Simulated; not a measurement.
Relaxed-ion elastic tensor of ScSi in space group Cmcm (No. 63; Sc on 4c, Si on 4c) in GPa (Voigt order), plane-wave PAW PBEsol; density 3.44 g/cm³, 17.64 Å³ per atom.

```
 179  46.9  83.9   0.0   0.0   0.0
46.9   253  33.8   0.0   0.0   0.0
83.9  33.8   215   0.0   0.0   0.0
 0.0   0.0   0.0  49.0   0.0   0.0
 0.0   0.0   0.0   0.0   123   0.0
 0.0   0.0   0.0   0.0   0.0  61.7
```

Is the crystal mechanically stable?

Yes: the smallest eigenvalue of C is 49.0 GPa.

Work out the Voigt, Reuss and Hill averages.

K_V = 108, K_R = 108, K_H = 108; G_V = 79.0, G_R = 69.0, G_H = 74.0 GPa.

Give Young's modulus, Poisson's ratio, Pugh's ratio and the universal anisotropy index.

E = 9KG/(3K + G) = 181 GPa; ν = 0.22; K/G = 1.46 (brittle by the Pugh limit of 1.75); A_U = 5G_V/G_R + K_V/K_R − 6 = 0.72.

Estimate the sound speeds and the Debye temperature.

v_l = √((K + 4G/3)/ρ) = 7760 m/s, v_t = √(G/ρ) = 4640 m/s, mean 5130 m/s; Θ = (h/k)(3n/4πV)^(1/3) v_m = 587 K.

Solve the Christoffel equation for the three sound speeds along x, y, z.

Eigenvalues of C_ijkl n_j n_l equal ρv². In km/s, slowest first: x 4.24, 5.99, 7.21; y 3.78, 4.24, 8.58; z 3.78, 5.99, 7.91.

How much does each axis shrink under pressure?

Linear compressibilities β_i = Σ_j S_ij (j = 1 to 3): x 3.5, y 2.9, z 2.8 per TPa.

The workflow started from a Materials Project entry (that database holds measured and hypothetical structures alike); the Crystallography Open Database copy checked does not list it. Whether it is the stable phase at ambient conditions was not checked. Symmetry was held in the PBEsol relaxation; its stability against distortions is not shown here. The run is not spin-polarised. As this level gives no gap, shear constants depend on the k-mesh and smearing (Fermi–Dirac, 0.1 eV here).

Potentials: the earlier of the program's two PAW sets. The files were generated under PBE; for other functionals the program regenerates the frozen cores, and for LDA and PBEsol the local potential too.
